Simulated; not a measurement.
BAs (zinc blende, F-43m) under volume change, DFT-r²SCAN with PAW potentials, scaled uniformly.

```
V (Å³/atom)  E − E(relaxed) (meV/atom)  P (GPa)  gap on the k-mesh (eV)
-----------  -------------------------  -------  ----------------------
12.454                            57.1    16.07                    1.27
12.864                            24.0     9.88                    1.31
13.275                             5.7     4.56                    1.34
13.685                             0.0     0.00                    1.37
14.096                             5.2    -3.93                    1.40
14.506                            19.6    -7.29                    1.43
14.917                            42.1   -10.18                    1.46
```

What does a third-order Birch–Murnaghan fit give for V₀, B₀ and B′?

V₀ = 13.69 Å³/atom, B₀ = 141 GPa, B′ = 4.1.

How does the gap respond to pressure near equilibrium?

dE_g/d ln V ≈ 1.0 eV, so dE_g/dP = −(dE_g/d ln V)/B₀ ≈ -7.3 meV/GPa (for the gap sampled on this mesh).

The r²SCAN relaxation kept the symmetry of its start. Spin–orbit coupling is left out wherever it is not named.

Potentials: the later of the program's two PAW sets.
